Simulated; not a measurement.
SrTe:
```xyz
2
Lattice="0.0000 3.3593 3.3593 3.3593 0.0000 3.3593 3.3593 3.3593 0.0000" Properties=species:S:1:pos:R:3 pbc="T T T"
Sr     0.0000     0.0000     0.0000
Te     3.3593     3.3593     3.3593
```

Relaxed with PBE. Independent-particle spectrum: no excitons, no local fields, no scissors shift; 0.1 eV broadening; ε₁ of the summed bands alone.

### Question
Tabulate the dielectric function from plane-wave PAW PBE.

### Answer


```csv
E (eV),ε₁ xx,ε₂ xx
0.0,6.42,0.00
0.4,6.47,0.00
0.8,6.61,0.00
1.2,6.87,0.00
1.6,7.31,0.00
2.0,8.07,0.00
2.4,9.97,0.08
2.8,11.21,3.72
3.2,10.37,6.47
3.6,7.50,7.60
4.0,6.77,7.78
4.4,5.76,8.43
4.8,4.28,10.89
5.2,0.81,8.43
5.6,0.64,8.90
6.0,-0.59,7.95
6.4,-3.12,6.82
6.8,-2.93,4.06
7.2,-2.50,3.88
7.6,-2.11,2.52
8.0,-2.95,2.50
8.4,-1.78,0.76
8.8,-0.64,0.83
9.2,-0.15,0.93
9.6,-0.52,1.74
10.0,-0.64,1.71
10.4,-0.57,0.77
10.8,-0.48,0.62
11.2,-0.10,0.39
11.6,0.70,0.52
12.0,0.15,1.42
```

### Question
From ε at 3.1 eV (xx: 10.61 + 5.66i), find n, k, the normal reflectivity and the absorption coefficient.

### Answer
n = 3.36, k = 0.841, R = 32 %, α = 2kE/ħc = 260000 cm⁻¹.

With all bands, ε∞ without local fields is 6.48.

Space group Fm-3m (rock salt). The PBE relaxation kept the symmetry of its start; of distortions, only those at the zone centre were tested. Scalar-relativistic: spin–orbit coupling is off unless named, which matters more the heavier the elements.

Potentials: the later of the program's two PAW sets.
